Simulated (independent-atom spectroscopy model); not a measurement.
Calculated: specular X-ray reflectivity by Parratt recursion with Névot-Croce roughness and Henke factors; no beam divergence or background; θ is the grazing angle of incidence, not 2θ. Photon energy 8047.8 eV (λ = 1.5406 Å).

Question: A film of Au lies on SiO₂ (density 2.2 g/cm³, roughness 0.42 nm). What thickness, density and surface roughness give this curve?

(θ (°), log₁₀ R): (0.080, -0.01), (0.110, -0.02), (0.140, -0.02), (0.170, -0.03), (0.200, -0.04), (0.230, -0.04), (0.260, -0.05), (0.290, -0.06), (0.320, -0.07), (0.350, -0.08), (0.380, -0.09), (0.410, -0.11), (0.440, -0.13), (0.470, -0.15), (0.500, -0.20), (0.530, -0.29), (0.560, -0.49), (0.590, -0.74), (0.620, -0.94), (0.650, -1.10), (0.680, -1.37), (0.710, -1.27), (0.740, -1.63), (0.770, -1.73), (0.800, -1.56), (0.830, -1.94), (0.860, -2.18), (0.890, -1.84), (0.920, -2.03), (0.950, -2.68), (0.980, -2.23), (1.010, -2.12), (1.040, -2.60), (1.070, -2.95), (1.100, -2.38), (1.130, -2.44), (1.160, -3.18), (1.190, -3.06), (1.220, -2.60), (1.250, -2.76), (1.280, -3.73), (1.310, -3.22), (1.340, -2.82), (1.370, -3.04), (1.400, -4.23), (1.430, -3.43), (1.460, -3.05), (1.490, -3.28), (1.520, -4.63), (1.550, -3.68), (1.580, -3.28), (1.610, -3.49), (1.640, -4.78), (1.670, -3.97), (1.700, -3.51), (1.730, -3.68), (1.760, -4.75), (1.790, -4.28), (1.820, -3.75), (1.850, -3.85)

Answer: The curve was made with thickness 34.1 nm, density 18.83 g/cm³ and roughness 0.64 nm. In a fit the fringe spacing fixes the thickness, the fringe contrast, and the critical angle where the film's is the higher one, the density, and the decay at high angle the roughness. Three successive clear minima on this grid, from 1.52° to 1.76°, give λ/(2Δsin θ) ≈ 37 nm without a refraction correction.
